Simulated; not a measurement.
**ScZn: stiffness from a series of strains**

```xyz
2
Lattice="3.3500 0.0000 0.0000 0.0000 3.3500 0.0000 0.0000 0.0000 3.3500" Properties=species:S:1:pos:R:3 pbc="T T T"
Sc    0.0000    0.0000    0.0000
Zn    1.6750    1.6750    1.6750
```

Atom numbers follow the list: Sc1, Zn2.

The cell comes from COD entry 1527719, which wasn't checked; take it as a given geometry.

Spin polarisation is left out, and whether a magnetic state lies lower isn't shown here.

All numbers below come from DFT, PBEsol, all-electron LAPW, scalar-relativistic.

The runs use a Γ-centred 10×10×10 k mesh, Fermi–Dirac smearing of 0.03 eV, basis error target 0.5 meV/atom, no spin polarisation.

The strain is applied along the Cartesian axes of the cell as listed (γ is the engineering shear, twice εxy = εyz = εzx). Fractional coordinates are held (clamped ions).

σ is the change of stress from the unstrained cell, whose pressure is -3.31 GPa (positive in compression); in σ tension is positive, so slopes are stress–strain coefficients at that pressure. In a metal the k mesh adds noise.

Only quantities that a quadratic follows smoothly over the whole series are listed; rougher ones are left out.

| γ | σxy (GPa) |
| --- | --- |
| -0.0200 | -1.41 |
| -0.0100 | -0.70 |
| 0.0000 | 0.00 |
| 0.0200 | 1.27 |

Q: Fit the series and read off the stiffness at zero strain.

A: Least-squares fits y = p0 + p1 x + p2 x² to the rows give σxy (GPa): p1 = 67.1, p2 = -160. So C44 (clamped ions) = 67 GPa.

Q: One run, at γ = 0.0100, is withheld. Predict its row.

A: The fits give 0.65; the run gave 0.66.

Timing: 5 timed runs behind this (inputs of 2 atoms) took 8.7 to 29 s of wall time each (median 29 s), on one thread of Arm Neoverse V1 or Intel Xeon 6975P-C (Granite Rapids). Launch command: `dft run input.yaml --threads 1 --pin off --max-ram 3072MiB --backend cpu --events-out ev --progress --plain --runs-dir out`. The hosts were shared, so the times are rough. The program was a development build.
